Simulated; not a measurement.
YOF in space group P4/nmm (No. 129; Y on 2c, O on 2b, F on 2a), PBEsol in a plane-wave PAW code. The conduction-band minimum lies at Γ, with 1 equivalent valley. Second derivatives d²E/dk² of the lowest band at one valley (eV·Å²), along Cartesian directions:

| direction | d²E/dk² |
|---|---|
| [100] | 16.34 |
| [010] | 16.34 |
| [001] | 11.33 |
| [110] | 16.34 |
| [101] | 13.84 |
| [011] | 13.84 |

Problem. Find the principal effective masses, the density-of-states mass and the conductivity mass.

Solution. Off-diagonal terms follow from H_xy = H[110] − (H_xx + H_yy)/2, and m*/mₑ = 7.620 eV·Å² over each eigenvalue: 0.47, 0.47, 0.67. One valley's DOS mass (m₁m₂m₃)^(1/3) = 0.53, conductivity mass 3/(Σ 1/mᵢ) = 0.52 mₑ.

Problem. What effective density of states Nc follows at 300 K for parabolic valleys?

Solution. Nc = 2.509e19 × 1 × (0.53)^(3/2) ≈ 9.7e18 cm⁻³.

The workflow started from a Materials Project entry (that database holds measured and hypothetical structures alike); the Crystallography Open Database copy checked does not list it. COD files the formula under space group No. 166, so this cell is another polymorph or a model. Whether it is the stable phase at ambient conditions was not checked. The PBEsol relaxation kept the symmetry of its start; whether a distortion lowers the energy is not shown. The run is not spin-polarised. Spin–orbit coupling is left out wherever it is not named.

Potentials: the later of the program's two PAW sets.

Edges and masses are those of Kohn–Sham bands, whose gap is no quasiparticle gap.
